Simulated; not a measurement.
Ag$_{2}$Rh:
```
CELL_PARAMETERS angstrom
      4.72544     0.00000     0.00000
     -2.36272     4.09235     0.00000
      0.00000     0.00000    26.00000
ATOMIC_POSITIONS crystal
  Ag 0.33333 0.66667 0.50000
  Ag 0.66667 0.33333 0.50000
  Rh 0.00000 0.00000 0.50000
```
The run is spin-polarised; directions of the spins, atom by atom: 0 0 ↑.
The layer is periodic in x and y and isolated along z.

Relaxed with PBE.

Question: Tabulate the total density of states from PBE (plane waves, PAW).

Answer: States/eV per cell of 3 atoms, means over 0.25 eV bins, energy of the bin centre from the Fermi level.

```csv
E (eV),total
-5.75,0.00
-5.50,0.51
-5.25,3.80
-5.00,3.98
-4.75,7.01
-4.50,6.11
-4.25,2.40
-4.00,7.91
-3.75,11.84
-3.50,7.10
-3.25,8.38
-3.00,9.44
-2.75,12.38
-2.50,2.87
-2.25,1.93
-2.00,1.77
-1.75,2.31
-1.50,5.15
-1.25,7.09
-1.00,5.07
-0.75,8.61
-0.50,6.18
-0.25,1.36
0.00,1.92
0.25,4.04
0.50,1.26
0.75,0.90
1.00,0.80
1.25,0.86
1.50,1.12
1.75,1.18
2.00,1.24
2.25,1.41
2.50,1.31
2.75,1.58
3.00,1.46
3.25,1.27
3.50,1.35
3.75,1.25
4.00,1.24
4.25,1.24
4.50,0.96
4.75,1.71
```

Space group P6/mmm. The layer was typed in or built on a layer type; whether it exists free-standing was not checked. It is flat by the symmetry kept. The cell was relaxed with PBE under the symmetry of its start; its stability against distortions is not shown here. Spin order of the final state: ferromagnetic, the only order run, not a proven ground state. Spin–orbit coupling is left out wherever it is not named.

Potentials: the later of the program's two PAW sets.
